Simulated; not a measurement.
Re:
```
CELL_PARAMETERS angstrom
      1.36974     0.79082     6.61932
     -1.36974     0.79082     6.61932
      0.00000    -1.58163     6.61932
ATOMIC_POSITIONS crystal
  Re 0.00000 0.00000 0.00000
  Re 0.22216 0.22216 0.22216
  Re 0.77784 0.77784 0.77784
```

Relaxed with LDA. Special points in fractions of this cell's reciprocal vectors: Γ (0.000, 0.000, 0.000); T (0.500, 0.500, 0.500); H2 (0.824, 0.176, 0.500); H0 (0.500, -0.176, 0.176); L (0.500, 0.000, 0.000); S0 (0.338, -0.338, 0.000); S2 (0.662, 0.000, 0.338); F (0.500, 0.000, 0.500).

**Question.** List the band energies nearest the Fermi level at these points for DFT-LDA with PAW potentials.

**Answer.** In eV from the Fermi level; about four levels below and three above (degenerate sets whole), none deeper than 8.9 eV; points with the same levels are listed once.

```tsv
k	below	above
Γ	-1.63 -1.63 -1.21 -1.21	0.56 0.56 2.69 2.69
T	-1.68 -1.68 -1.31 -1.31	0.73 1.14 1.14
H2	-2.29 -2.18 -2.16 -0.15	0.25 1.97 3.23
L	-2.14 -2.13 -1.50 -0.25	1.91 1.99 2.00
S0	-2.27 -2.22 -2.20 -0.14	0.25 1.97 3.22
F	-1.04 -0.99 -0.97 -0.61	1.69 4.05 4.21
```

Space group R-3m (9R (Sm type)). The first step of the workflow began from a Materials Project structure, measured or hypothetical; the Crystallography Open Database copy checked does not list it. It is not the phase usual at ambient conditions (space group No. 194). Symmetry was held in the LDA relaxation; whether a distortion lowers the energy is not shown. The run is not spin-polarised. Scalar-relativistic: spin–orbit coupling is off unless named, which matters more the heavier the elements.

Potentials: the later of the program's two PAW sets.
